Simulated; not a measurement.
# ScIr₃: rigid cleavage

Method: DFT PBEsol, scalar-relativistic, plane waves, PAW. Settings: plane waves to 420 eV, k-mesh 12×12×4 (Γ-centred), Gaussian smearing 0.15 eV. Spin–orbit coupling is left out, which can shift energies with elements as heavy as these. No spin polarisation. Energies are free energies at this smearing, counted from the undisturbed cell; pressure is positive in compression.

Reference structure (relaxed at this level; with this scan's settings it stands at 0.1 GPa; it needn't be the usual structure):

```
Sc Ir
1.0
     0.00000   -3.89603    0.00000
     0.00000    0.00000   -3.89603
    11.68809    0.00000    0.00000
Sc Ir
3 9
Direct
  0.00000 0.00000 0.24998
  0.00000 0.00000 0.58332
  0.00000 0.00000 0.91665
  0.50000 0.50000 0.91665
  0.50000 0.50000 0.24998
  0.50000 0.50000 0.58332
  0.50000 0.00000 0.08332
  0.50000 0.00000 0.41665
  0.50000 0.00000 0.74998
  0.00000 0.50000 0.08332
  0.00000 0.50000 0.41665
  0.00000 0.50000 0.74998
```

The cut lies on the cell's a–b face, a (1 0 0) plane (indices in the standard cell, whose axes needn't be the Cartesian ones shown) of area 15.18 Å², between layers 1.95 Å apart. Vector c is lengthened by d along the normal with the atoms' Cartesian places fixed: one unrelaxed cut a cell. The cell is metallic on the mesh throughout.

```csv
d (Å),energy (J/m²),traction dE/dd (GPa)
-0.30,0.87,-66.3
0.00,0.00,-0.1
0.50,1.21,37.5
1.00,3.07,33.5
2.00,5.24,11.5
3.00,5.84,2.4
6.00,5.97,0.0
```

Cost: 7 runs of about 23 core-minutes in all, on Arm Neoverse V1 (shared hosts).